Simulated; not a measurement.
Relaxed-ion elastic tensor of OsC (CsCl type, Pm-3m) in GPa (Voigt order), DFT-PBEsol with PAW potentials; density 17.71 g/cm³, 9.48 Å³ per atom.

```
  992    140    140    0.0    0.0    0.0
  140    992    140    0.0    0.0    0.0
  140    140    992    0.0    0.0    0.0
  0.0    0.0    0.0  -15.8    0.0    0.0
  0.0    0.0    0.0    0.0  -15.8    0.0
  0.0    0.0    0.0    0.0    0.0  -15.8
```

Problem. Is the crystal mechanically stable?

Solution. No: the smallest eigenvalue of C is -15.8 GPa.

A made-up cell: these elements were put on the sites of a structure type; neither database checked (COD, Materials Project) lists it. Its standing as an ambient phase is unchecked. The PBEsol relaxation kept the symmetry of its start. At this level the phase is dynamically unstable (imaginary phonons). The run is not spin-polarised. As this level gives no gap, shear constants depend on the k-mesh and smearing (Fermi–Dirac, 0.1 eV here). Spin–orbit coupling is left out wherever it is not named.

Potentials: the earlier of the program's two PAW sets. The files were generated under PBE; for other functionals the program regenerates the frozen cores, and for LDA and PBEsol the local potential too.
